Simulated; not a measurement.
IrO2 (rutile), map of one atom of the cell

IrO2 (rutile)

```
IrO2
1.0
    4.52926     0.00000     0.00000
    0.00000     4.52926     0.00000
    0.00000     0.00000     3.17980
Ir O
2 4
Cartesian
  0.00000   0.00000   0.00000
  2.26463   2.26463   1.58990
  1.39696   1.39696   0.00000
  3.66159   0.86767   1.58990
  0.86767   3.66159   1.58990
  3.13230   3.13230   0.00000
```

In this cell atom 3 (O, nearest neighbour Ir at 1.976 Å; its periodic images, 3.2 Å or more away, move with it) is moved by u·(1.000, 0.000, 0.000) + v·(0.000, 1.000, 0.000); the rest is frozen.

The numbers are results of PBE (plane waves to 420 eV, PAW, scalar-relativistic), not measurements. k mesh 8×8×12 (Γ-centred), Fermi-Dirac smearing 0.05 eV. The energy includes the smearing's −TS. Points where atoms come too close for the PAW data are left out (x in tables, blank in figures). With partly filled bands, energies and forces of such displacements shift with the k mesh and the smearing. Fu and Fv are the components of the force on the atom. IrO2 is run without spin polarisation and with no Hubbard U. IrO2 was relaxed with its symmetry unable to fall. Spin-orbit coupling is left out, though Ir is heavy. ΔE is measured from the undisplaced structure. Axes are in Å.

ΔE (meV/cell), with u across and v down:

| v \ u | -0.650 | -0.325 | 0.000 | 0.325 | 0.650 |
|---|---|---|---|---|---|
| -0.650 | x | x | 3694 | 1765 | 2600 |
| -0.325 | x | x | 938 | 609 | 1885 |
| 0.000 | 3694 | 938 | 0 | 835 | 2843 |
| 0.325 | 1765 | 609 | 835 | 2818 | 5566 |
| 0.650 | 2600 | 1885 | 2843 | 5566 | 9372 |

Fv (eV/Å), with u across and v down:

```
v \ u   -0.650  -0.325  0.000  0.325   0.650
------  ------  ------  -----  -----  ------
-0.650       x       x  10.86   5.02    3.86
-0.325       x       x   5.81   1.78    0.06
0.000    14.04    4.71   0.00  -3.46   -6.10
0.325     0.36   -1.91  -4.83  -8.21  -10.16
0.650    -4.81   -5.58  -6.92  -8.34  -12.69
```

Summary:

Lowest place on the grid: u = 0.000 Å, v = 0.000 Å (0 meV/cell).

(A displaced cell: forces are minus the slopes of the energy, force constants its curvatures, and phonons follow from these.)
